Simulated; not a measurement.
Input:

Input:
```yaml
crystal:
  lattice:
    - [-2.1283061384, 2.1283061384, 6.9497194901]
    - [2.1283061384, -2.1283061384, 6.9497194901]
    - [2.1283061384, 2.1283061384, -6.9497194901]
  atoms:
    - { symbol: La, position: [0.5, 0.5, 0.0] }
    - { symbol: La, position: [0.25, 0.75, 0.5] }
    - { symbol: Si, position: [0.83457691, 0.33457691, 0.5] }
    - { symbol: Si, position: [0.08457691, 0.08457691, 0.0] }
    - { symbol: Si, position: [0.91542309, 0.91542309, 0.0] }
    - { symbol: Si, position: [0.66542309, 0.16542309, 0.5] }
kpoints:
  mp_grid: { grid: [14, 14, 14] }
  band_path:
    path:
      - [[0.0, 0.0, 0.0], [0.0, 0.0, 0.5], [0.25, 0.25, 0.25], [0.0, 0.5, 0.0], [0.0, 0.0, 0.0], [0.5, 0.5, -0.5], [0.2734462641, 0.7265537359, -0.2734462641]]  # Γ-X-P-N-Γ-M-S
      - [[-0.2734462641, 0.2734462641, 0.2734462641], [0.0, 0.0, 0.0]]  # S_0-Γ
      - [[0.0, 0.0, 0.5], [-0.0468925282, 0.0468925282, 0.5]]  # X-R
      - [[0.5, 0.5, -0.0468925282], [0.5, 0.5, -0.5]]  # G-M
    npoints: 12
basis: { xc_grid: 2 }
hamiltonian:
  xc: pbesol
  pseudopotentials: { kind: paw }
scf:
  n_extra_bands: 12
  convergence: { dr2_threshold: 0.0000000001 }
  occupations: { method: gaussian, width: 0.05 }
checkpoint: { write: metal.run }
output:
  forces: true
  stress: true
  eigenvalues: true
  cutoff_correction: 700 eV
  dos:
    e_range: [-15.0, 12.0]
    de: 0.05
    nscf_kmesh: { grid: [21, 21, 21] }
    projected: { site_lists: { cell: [La, Si] } }
```

Output (shortened):

```
basis.fft_grid_basis auto: the FFT boxes are laid along the combinations [[1, 0, 1], [0, 1, 1], [0, 0, 1]] of the cell's own vectors, 4.257, 4.257 and 7.574 Å …
La: projections on atomic orbitals take those of the free atom [Kr 4d10] 4f0 5s2 5p6 5d1 6s2, of charge +0.00 (hamiltonian.pseudopotentials.projection_atoms) …
Pseudopotential: La, paw, valence charge 11
Pseudopotential: Si, paw, valence charge 4
Functional definition: PBEsol
Crystal: 6 atoms, lattice volume = 125.920 Å³
Basis set: ecut = 420 eV, 2471 PW (Γ), FFT grids on a1+a3, a2+a3, a3, exchange–correlation on 60×60×108 points (8 copies of the dense FFT grid, shifted against one another)
Bands: 31, of which v1, the nominal top of the filled ones, is band 19 counted from 1 (18 counted from 0)
Symmetry: 16 space group operations
Space group: I41/amd (ITA 141), of the structure as read, at distance tolerance 5.0e-5 Å
k-points: 244 of 2744
SCF iter   1: F=—  HF=-14812.889562 eV  |F-HF|=—  |Δ(HF+E_count)|=         —  Δρ=2.84e-3  dr2=2.18e-2  ethr=1.77e-3  ⟨swp⟩=7.2  Hψ=40134  notcnv=0  defer=35
preconditioner: auto → Kerker (q_TF=auto, 2.234 Å⁻¹)
SCF iter   2: F=—  HF=-14812.884868 eV  |F-HF|=—  |Δ(HF+E_count)|=   4.69e-3  Δρ=1.58e-3  dr2=5.80e-3  ethr=5.74e-5  ⟨swp⟩=2.7  Hψ=14671  notcnv=0  defer=1600
SCF iter   3: F=—  HF=-14812.883572 eV  |F-HF|=—  |Δ(HF+E_count)|=   1.30e-3  Δρ=2.91e-4  dr2=1.90e-4  ethr=1.53e-5  ⟨swp⟩=2.0  Hψ=10189  notcnv=0  defer=1600
SCF iter   4: F=—  HF=-14812.883541 eV  |F-HF|=—  |Δ(HF+E_count)|=   3.12e-5  Δρ=7.78e-5  dr2=7.88e-6  ethr=5.00e-7  ⟨swp⟩=2.0  Hψ=9902  notcnv=0  defer=1600
SCF iter   5: F=—  HF=-14812.883530 eV  |F-HF|=—  |Δ(HF+E_count)|=   1.02e-5  Δρ=1.16e-5  dr2=2.35e-7  ethr=2.07e-8  ⟨swp⟩=2.6  Hψ=9531  notcnv=0  defer=1600
SCF iter   6: F=—  HF=-14812.883530 eV  |F-HF|=—  |Δ(HF+E_count)|=   9.57e-8  Δρ=2.85e-6  dr2=9.92e-9  ethr=6.17e-10  ⟨swp⟩=2.4  Hψ=10425  notcnv=0  defer=1593
SCF iter   7: F=—  HF=-14812.883530 eV  |F-HF|=—  |Δ(HF+E_count)|=  5.95e-10  Δρ=4.79e-7  dr2=2.82e-10  ethr=2.61e-11  ⟨swp⟩=2.3  Hψ=8369  notcnv=0  defer=1593
SCF iter   8: F=-14812.883530 eV  HF=-14812.883530 eV  |F-HF|=1.46e-11  |Δ(HF+E_count)|=  5.46e-12  Δρ=8.37e-8  dr2=8.14e-12  ethr=1.00e-12  ⟨swp⟩=11.1  Hψ=39115  notcnv=0
SCF 1 converged in 8 iterations: F = -14812.883530 eV  dr2 = 8.14e-12
NSCF: frozen V_eff on 112 k-points
NSCF: frozen V_eff on 726 k-points
SCF converged after 8 iterations
Free energy (F): -14812.883530 eV
Harris-Foulkes:  -14812.883530 eV  (|F-HF|=1.46e-11)
Internal energy: -14812.879325 eV  (E = F + TS)
E sigma→0 (E₀):  -14812.881428 eV
Entropy (-TS):   -0.004205 eV (-0.701 meV/atom)
Estimated correction to a cutoff of 700 eV: -0.001956 eV
Fermi energy:    11.209618 eV
--- Per-component energies (eV) ---
  E_band       = 2.473300
  E_kinetic    = 551.848673
  E_local      = -647.966904  (includes V_loc(G=0)·N_el)
  E_nonlocal   = 298.051176
  E_hartree    = 214.198134
  E_xc         = -499.941973
  E_vxc        = -487.758131  (∫ρ·V_xc dr)
  E_paw        = -12653.427154  (= ΣΔE_a)
  E_vpaw       = -140.097799  (= ΣTr[D̂ρ^β])
  E_aug_tail   = 0.000024  (compensation charges beyond the density's cutoff)
  E_ewald      = -2076.106562
  E_core_change = 0.465262  (= ΣΔE_core)
  E_smearing   = -0.004205  (= −TS)
  E_closure    = 0.000000  (closes the sum)
  Σ components = -14812.883530   (vs F -14812.883530, Δ=0.00e0)
  [band-id]    e_kinetic+e_local+e_nonlocal+2·e_hartree+e_vxc+e_vpaw+e_augmentation_tail = 2.473307   (vs E_band 2.473300, Δ=6.88e-6)
--- Forces (eV/Å), atoms counted from 1 ---
  atom   1  La     0.00000000     0.00000000     0.00000000
  atom   2  La     0.00000000     0.00000000     0.00000000
  atom   3  Si     0.00000000     0.00000000    -0.00043249
  atom   4  Si     0.00000000     0.00000000    -0.00043249
  atom   5  Si     0.00000000     0.00000000     0.00043249
  atom   6  Si     0.00000000     0.00000000     0.00043249
  max |Σ_I F_I| component: 8.67e-19 eV/Å
--- Stress (GPa, compression-positive) ---
        0.003075       0.000000       0.000000
        0.000000       0.003075       0.000000
        0.000000       0.000000       0.002813
  P = ⅓ Tr σ = 0.0030 GPa (0.030 kbar)
--- Band table (eV; the first three rows and the last of 244) ---
  k-point 0: bands = ["-21.1603", "-21.1022", "-5.4458", "-4.8753", "-4.8753", "-4.8556", "-4.8556", "-4.7003", "-0.1758", "2.5471", "2.9764", "7.6516", "7.6516", "8.4465", "8.4824", "8.9369", "8.9369", "10.3177", "10.3920", "11.1760", "11.9085", "12.4259", …
  k-point 1: bands = ["-21.1576", "-21.1012", "-5.4272", "-4.8998", "-4.8950", "-4.8948", "-4.8723", "-4.6958", "-0.0575", "2.5393", "3.0390", "7.2717", "7.2902", "8.4048", "8.7280", "8.9984", "9.0162", "10.4506", "10.6364", "11.1002", "11.7790", "11.8303", …
  k-point 2: bands = ["-21.1502", "-21.0984", "-5.3754", "-4.9899", "-4.9611", "-4.9455", "-4.9174", "-4.6913", "0.2549", "2.5336", "3.1448", "6.6853", "6.7432", "8.0218", "8.5277", "9.1863", "9.9028", "10.5039", "10.6890", "10.9849", "11.3309", "11.8062", …
  k-point 243: bands = ["-21.1314", "-21.1314", "-5.1047", "-5.1047", "-4.9443", "-4.9443", "-4.7842", "-4.7842", "0.7244", "0.7244", "5.5617", "5.5617", "7.6874", "7.6874", "8.8465", "8.8465", "8.8973", "8.8973", "11.5477", "11.5477", "12.2405", "12.2405", …
```

Cost: very roughly 4 core-minutes on shared cores.

Space group I4_1/amd. The workflow started from a Materials Project entry (that database holds measured and hypothetical structures alike); the Crystallography Open Database files this formula in space group No. 141, but the cells were not matched. Whether it is the stable phase at ambient conditions was not checked. The cell was relaxed with PBEsol under the symmetry of its start; its stability against distortions is not shown here. Spin–orbit coupling is left out wherever it is not named.

Potentials: the later of the program's two PAW sets.

The program is a plane-wave DFT code.
